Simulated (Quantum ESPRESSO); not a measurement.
```
CELL_PARAMETERS angstrom
     -2.86657     5.29006     2.77871
      2.86657    -5.29006     2.77871
      2.86657     5.29006    -2.77871
ATOMIC_POSITIONS crystal
  Be 0.25000 0.25000 0.00000
  Be 0.75000 0.75000 0.00000
  Br 0.11339 0.20952 0.32291
  Br 0.88661 0.79048 0.67709
  Br 0.38661 0.70952 0.09613
  Br 0.61339 0.29048 0.90387
```
The geometry is a computed Materials Project entry, not a measured one. It is BeBr2 in Ibam; whether this form has been observed was not checked. Stability against distortions was not tested.

A lattice sum over point charges, one formal value an element (Be +2, Br -1), with no Sternheimer factor, costs far less than a self-consistent run. Taken along the main axis of each site's self-consistent tensor, it gives:

```csv
site,"V along that axis, point charges (a.u.)"
"Br (atoms 3, 4, 5, 6)",-0.053
```

**Question.** How do the values of a PBE PAW density (pw.x of a modified build of Quantum ESPRESSO, JTH datasets) with the all-electron reconstruction of Petrilli and co-workers compare?

**Answer.** 
```json
[
 {"site": "Br", "Vzz, PAW (a.u.)": "-2.373", "PAW over point charges": "44"}
]
```
  Cores are frozen. Against all-electron runs on small test molecules, this scheme's |Vzz| missed by −5 % on Br.
